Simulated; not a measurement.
Input:

B4C:
```cif
data_C3B12
_chemical_formula_sum 'B12 C3'
_space_group_name_H-M_alt 'P 1'
_space_group_IT_number 1
_cell_length_a 5.16488
_cell_length_b 5.16488
_cell_length_c 5.16488
_cell_angle_alpha 65.878
_cell_angle_beta 65.878
_cell_angle_gamma 65.878
loop_
_space_group_symop_operation_xyz
  'x, y, z'
loop_
_atom_site_label
_atom_site_type_symbol
_atom_site_fract_x
_atom_site_fract_y
_atom_site_fract_z
_atom_site_occupancy
B1 B 0.30924 0.80617 0.80617 1
B2 B 0.69076 0.19383 0.19383 1
B3 B 0.80617 0.30924 0.80617 1
B4 B 0.19383 0.69076 0.19383 1
B5 B 0.80617 0.80617 0.30924 1
B6 B 0.19383 0.19383 0.69076 1
B7 B 0.67035 0.99406 0.99406 1
B8 B 0.32965 0.00594 0.00594 1
B9 B 0.99406 0.67035 0.99406 1
B10 B 0.00594 0.32965 0.00594 1
B11 B 0.99406 0.99406 0.67035 1
B12 B 0.00594 0.00594 0.32965 1
C1 C 0.61037 0.61037 0.61037 1
C2 C 0.38963 0.38963 0.38963 1
C3 C 0.50000 0.50000 0.50000 1
```

This is the PBEsol-relaxed structure.

**Question.** All from PBEsol in a plane-wave PAW code, unless another level is named. Predict the formation energy from the elements (no fitted shifts).

**Answer.** -0.029 eV/atom.

**Question.** What about the band gap?

**Answer.** 1.46 eV (indirect).

**Question.** What about the HSE06 gap on the PBEsol cell?

**Answer.** 2.46 eV.

Space group R-3m. The workflow started from a Materials Project entry (that database holds measured and hypothetical structures alike); the Crystallography Open Database copy checked does not list it. Whether it is the stable phase at ambient conditions was not checked. The PBEsol relaxation kept the symmetry of its start; phonons on a q-mesh show no instability. The references are the lowest solids computed at this level, not always the standard phases.

Potentials: the earlier of the program's two PAW sets. The files were generated under PBE; for other functionals the program regenerates the frozen cores, and for LDA and PBEsol the local potential too.
